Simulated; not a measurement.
HgSe (zinc blende)

```
CELL_PARAMETERS angstrom
      0.00000     3.06666     3.06666
      3.06666     0.00000     3.06666
      3.06666     3.06666     0.00000
ATOMIC_POSITIONS crystal
  Se 0.25000 0.25000 0.25000
  Hg 0.00000 0.00000 0.00000
```

In this cell atom 2 (Hg, nearest neighbour Se at 2.656 Å; its periodic images, 4.3 Å or more away, move with it) is moved by s along Cartesian [111], unit vector (0.577, 0.577, 0.577); all other atoms and the cell stay fixed.

Method: PBEsol (plane waves to 420 eV, PAW, scalar-relativistic). k mesh 8×8×8 (Γ-centred), Fermi-Dirac smearing 0.05 eV. Energies are smeared free energies. Compression counts positive. With partly filled bands, energies and forces of such displacements shift with the k mesh and the smearing. F∥ is the force on the atom along that direction. At this level the bands of HgSe touch or barely overlap. HgSe was relaxed with its symmetry unable to fall. Spin-orbit coupling is left out, though Hg is heavy. ΔE is measured from the undisplaced structure.

| s (Å) | ΔE (meV/cell) | P (GPa) | F∥ (eV/Å) |
|---|---|---|---|
| -0.270 | 79 | 0.9 | 0.484 |
| -0.216 | 54 | 0.6 | 0.428 |
| -0.162 | 33 | 0.4 | 0.357 |
| -0.108 | 16 | 0.2 | 0.267 |
| -0.054 | 4 | 0.1 | 0.151 |
| 0.000 | 0 | 0.0 | 0.000 |
| 0.054 | 5 | 0.1 | -0.201 |
| 0.108 | 23 | 0.3 | -0.466 |
| 0.162 | 57 | 0.6 | -0.816 |
| 0.216 | 113 | 1.2 | -1.268 |
| 0.270 | 196 | 2.0 | -1.848 |

Key numbers:

The energy at s = 0.270 Å comes out as 196 meV/cell, the force along the line at s = -0.270 Å comes out as 0.484 eV/Å and the force constant k = d²E/ds² at s = 0 (finite differences) is 3.21 eV/Å². The zone-centre optical wavenumber from k is 124 cm⁻¹. Symmetry of the curve: not even: the positive side lies higher at ±0.270 Å. Shape of the curve: a single well with its minimum at or next to zero displacement. Harmonic estimate at the end of the scan: ½ks² = 117 meV/cell against the computed 196 meV/cell, so the well is stiffer than harmonic there.

(For displaced atoms, the force is minus the slope of the energy, and its curvature is a force constant, which sets phonon frequencies.)
